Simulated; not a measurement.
A starting guess for C8H4FeN6Ni:

```xyz
20
Lattice="6.7600 0.0000 0.0000 0.0000 7.0145 0.0000 0.0000 0.0000 7.0145" Properties=species:S:1:pos:R:3 pbc="T T T"
Fe     0.0000     0.0000     0.0000
Ni     0.0000     3.5072     3.5072
N      0.0000     1.3718     1.3718
C      0.0000     2.1920     2.1920
N      0.0000     1.3718     5.6427
C      0.0000     2.1920     4.8225
N      0.0000     5.6427     1.3718
C      0.0000     4.8225     2.1920
N      0.0000     5.6427     5.6427
C      0.0000     4.8225     4.8225
N      4.7800     0.0000     0.0000
N      1.9800     0.0000     0.0000
C      4.0800     1.1400     0.0000
H      4.6200     2.0700     0.0000
C      4.0800     5.8745     0.0000
H      4.6200     4.9445     0.0000
C      2.6800     1.1400     0.0000
H      2.1400     2.0700     0.0000
C      2.6800     5.8745     0.0000
H      2.1400     4.9445     0.0000
```

Problem. What pressure and largest force component does DFT-PBE+D3(BJ) with PAW potentials find here?

Solution. -0.5 GPa and 1.12 eV/Å.

Problem. Cell and atoms are relaxed under the start's symmetry. What changes?

Solution. The volume shrinks by 3.5 % and the energy changes by -8 meV/atom; space group Pmmm. Structure at the end of this first relaxation, on a 4×4×4 k-mesh:
```xyz
20
Lattice="6.7062 0.0000 0.0000 0.0000 6.9169 0.0000 0.0000 0.0000 6.9221" Properties=species:S:1:pos:R:3 pbc="T T T"
Fe     0.0000     0.0000     0.0000
Ni     0.0000     3.4584     3.4610
N      0.0000     1.3347     1.3358
C      0.0000     2.1583     2.1648
N      0.0000     1.3347     5.5863
C      0.0000     2.1583     4.7573
N      0.0000     5.5822     1.3358
C      0.0000     4.7586     2.1648
N      0.0000     5.5822     5.5863
C      0.0000     4.7586     4.7573
N      4.7553     0.0000     0.0000
N      1.9509     0.0000     0.0000
C      4.0445     1.1479     0.0000
H      4.6103     2.0750     0.0000
C      4.0445     5.7690     0.0000
H      4.6103     4.8419     0.0000
C      2.6616     1.1479     0.0000
H      2.0959     2.0750     0.0000
C      2.6616     5.7690     0.0000
H      2.0959     4.8419     0.0000
```

The cell is a constructed, idealised model of the Hofmann framework Fe(pyrazine)[Ni(CN)4], with all pyrazine rings aligned; neither database checked (COD, Materials Project) lists it. Its standing as an ambient phase is unchecked. The cell was relaxed with PBE+D3(BJ) under the symmetry of its start; whether a distortion lowers the energy is not shown. No spin polarisation was allowed, so iron(II) is held in its low-spin state; the high-spin state, which has longer Fe–N bonds, was not tried here.

Potentials: the later of the program's two PAW sets.
